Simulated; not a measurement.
V:
```xyz
1
Lattice="-1.4983 1.4983 1.4983 1.4983 -1.4983 1.4983 1.4983 1.4983 -1.4983" Properties=species:S:1:pos:R:3 pbc="T T T"
V      0.0000     0.0000     0.0000
```

Relaxed with PBE. Special points in fractions of this cell's reciprocal vectors: Γ (0.000, 0.000, 0.000); H (0.500, -0.500, 0.500); N (0.000, 0.000, 0.500); P (0.250, 0.250, 0.250).

Task: List the band energies nearest the Fermi level at these points for plane-wave PAW PBE.

Result: In eV from the Fermi level; about four levels below and three above (degenerate sets whole), none deeper than 8.9 eV; … stands for higher levels left out; points with the same levels are listed once.

```csv
k,below,above
Γ,-6.60,0.42 0.42 0.42
H,-3.00 -3.00,…
N,-3.18 -1.13,1.64 2.43 …
P,-1.12 -1.12 -1.12,…
```

Space group Im-3m (bcc (W type)). Symmetry was held in the PBE relaxation. The workflow began spin-polarised and lost its moments. The volume moved by 27 % from the start of the relaxation.

Potentials: the earlier of the program's two PAW sets.
